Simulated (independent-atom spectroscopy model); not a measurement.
Photoelectron survey of Cr₃Se₄

Material: Cr₃Se₄, density 5.882 g/cm³ (from a cell in the Crystallography Open Database). Simulated without chemical shifts from Dirac-Slater cross sections, dipole angular factors and TPP-2M paths; analyser transmission is flat. The TPP-2M gap parameter is set to 0, which shortens the paths if the solid is an insulator. Listed are full shells bound by more than 14 eV, with kinetic energy above 150 eV and area above 1 % of the strongest (a doublet is listed only if both partners pass the cuts on binding and kinetic energy, and then whole if its stronger partner passes 1 %); Auger lines and the 2s levels of N, O and F are left out, and shallow levels are bands in real solids.

Input settings:

```yaml
task: "xps"
elements: ["Cr", "Se"]
counts: [3, 4]
density: 5.882   # g/cm^3
photon_energy: 1486.7   # eV
source_analyser_angle: 54.7   # deg
valence_electrons: 42
tpp_gap_parameter: 0.0   # eV
```

Conditions: photon energy 1486.7 eV, 54.7° between source and analyser.

| binding energy (eV) | assignment | relative intensity |
| --- | --- | --- |
| 42.2 | Cr 3p | 21.8 |
| 54.6 | Se 3d5/2 | 33.3 |
| 55.5 | Se 3d3/2 | 22.9 |
| 74.1 | Cr 3s | 10.9 |
| 160.7 | Se 3p3/2 | 69.7 |
| 166.5 | Se 3p1/2 | 36.0 |
| 229.6 | Se 3s | 32.2 |
| 574.1 | Cr 2p3/2 | 100.0 |
| 583.8 | Cr 2p1/2 | 51.4 |
| 696.0 | Cr 2s | 47.2 |
